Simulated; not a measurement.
A starting guess for AlN:

```yaml
crystal:
  lattice:
    - [2.48652, 0.00000, 0.00000]
    - [0.00000, 2.48652, 0.00000]
    - [0.00000, 0.00000, 2.48652]
  atoms:
    - { symbol: Al, position: [0.00000, 0.00000, 0.00000] }
    - { symbol: N, position: [0.50000, 0.50000, 0.50000] }
```

What pressure does the unnamed program at the r²SCAN level (PAW) find here?

32.1 GPa.

Cell and atoms are relaxed under the start's symmetry. What changes?

The volume grows by 12.6 % and the energy changes by -88 meV/atom; space group Pm-3m. Structure at the end of this first relaxation, on a coarse k-mesh:
```yaml
crystal:
  lattice:
    - [2.58647, 0.00000, 0.00000]
    - [0.00000, 2.58647, 0.00000]
    - [0.00000, 0.00000, 2.58647]
  atoms:
    - { symbol: Al, position: [0.00000, 0.00000, 0.00000] }
    - { symbol: N, position: [0.50000, 0.50000, 0.50000] }
```

A made-up cell: these elements were put on the sites of a structure type; neither database checked (COD, Materials Project) lists it. It is not the phase usual at ambient conditions (wurtzite, space group No. 186). Symmetry was held in the r²SCAN relaxation. At this level the phase is mechanically unstable.

Potentials: the later of the program's two PAW sets.
